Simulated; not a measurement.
The calculation used an electronic-structure code, DFT PBE, scalar-relativistic, plane waves, PAW. All cells share a 420 eV cutoff and Γ-centred k meshes spaced at most about 0.3 Å⁻¹ (about 0.25 or finer for metals, 2π included). No spin polarisation.

Temperature and zero-point effects are left out.

Two relaxed structures of Nb₂SiO:

A.

```
CELL_PARAMETERS angstrom
4.23090 0.00000 0.00000
0.00000 4.23090 0.00000
0.00000 0.00000 3.31801
ATOMIC_POSITIONS crystal
Nb 0.00000 0.50000 0.50000
Nb 0.50000 0.00000 0.50000
Si 0.50000 0.50000 0.00000
O 0.00000 0.00000 0.50000
```

B.

```
CELL_PARAMETERS angstrom
-3.30171 3.30171 2.58549
3.30171 -3.30171 2.58549
3.30171 3.30171 -2.58549
ATOMIC_POSITIONS crystal
Nb 0.17911 0.67911 0.85822
Nb 0.67911 0.82089 0.50000
Nb 0.32089 0.17911 0.50000
Nb 0.82089 0.32089 0.14178
Si 0.25000 0.25000 0.00000
Si 0.75000 0.75000 0.00000
O 0.25000 0.75000 0.50000
O 0.75000 0.25000 0.50000
```

Problem. Which is lower in energy, and by how much?

Solution. A is lower, by 181 meV/atom. A has space group P4/mmm (No. 123), 14.8 Å³/atom and no gap on its mesh; B has space group I4/mcm (No. 140), 14.1 Å³/atom and no gap. The lower one is the more open, so pressure narrows the difference. In A, Nb is surrounded by 2 O at 2.12 Å, 4 Si at 2.69 Å and 4 Nb at 2.99 Å; around Si lie 8 Nb at 2.69 Å; O is surrounded by 4 Nb at 2.12 Å. In B, around Nb lie 2 O at 2.11 Å, 4 Si at 2.75 Å and 2 Nb at 2.90 Å; Si is surrounded by 2 Si at 2.59 Å, 8 Nb at 2.75 Å and 4 O at 3.30 Å; O is surrounded by 4 Nb at 2.11 Å, 2 O at 2.59 Å, 4 Nb at 3.26 Å and 4 Si at 3.30 Å. Both come from invented guesses.

A magnetic state wasn't ruled out in cells without spin, among them P4/mmm, I4/mcm. Cells relaxed within their symmetry can be saddle points.
